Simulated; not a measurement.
AlRu₂C:
```xyz
8
Lattice="2.8631 0.0000 0.0000 -1.4315 2.4795 0.0000 0.0000 0.0000 13.3309" Properties=species:S:1:pos:R:3 pbc="T T T"
Al     1.4315     0.8265     3.3327
Al     0.0000     1.6530     9.9982
Ru     0.0000     1.6530     5.3907
Ru     1.4315     0.8265     7.9402
Ru     1.4315     0.8265    12.0561
Ru     0.0000     1.6530     1.2748
C      0.0000     0.0000     6.6654
C      0.0000     0.0000     0.0000
```

Relaxed with PBEsol. Special points in fractions of this cell's reciprocal vectors: Γ (0.000, 0.000, 0.000); M (0.500, 0.000, 0.000); K (0.333, 0.333, 0.000); A (0.000, 0.000, 0.500); L (0.500, 0.000, 0.500); H (0.333, 0.333, 0.500).

### Question
List the band energies nearest the Fermi level at these points for plane-wave PAW PBEsol.

### Answer
In eV from the Fermi level; about four levels below and three above (degenerate sets whole), none deeper than 8.9 eV; points with the same levels are listed once.

```csv
k,below,above
Γ,-0.90 -0.90 -0.83 -0.83,0.96 1.20 4.13 4.13
M,-1.02 -0.95 -0.86 -0.70,0.41 0.44 0.66
K,-2.91 -2.91 -2.75 -0.77 -0.77,0.00 0.00 0.56
A,-0.86 -0.86 -0.86 -0.86,1.08 1.08 4.18 4.18 4.18 4.18
L,-1.11 -1.11 -1.00 -1.00,0.03 0.03 0.42 0.42
H,-2.89 -2.89 -0.82 -0.82,0.15 0.15 0.79 0.79
```

Space group P6_3/mmc. The start of the workflow was typed in or built on a structure type; neither database checked (COD, Materials Project) lists it. Its standing as an ambient phase is unchecked. The PBEsol relaxation kept the symmetry of its start; of distortions, only those at the zone centre were tested. The run is not spin-polarised. Spin–orbit coupling is left out wherever it is not named.

Potentials: the earlier of the program's two PAW sets. The files were generated under PBE; for other functionals the program regenerates the frozen cores, and for LDA and PBEsol the local potential too.
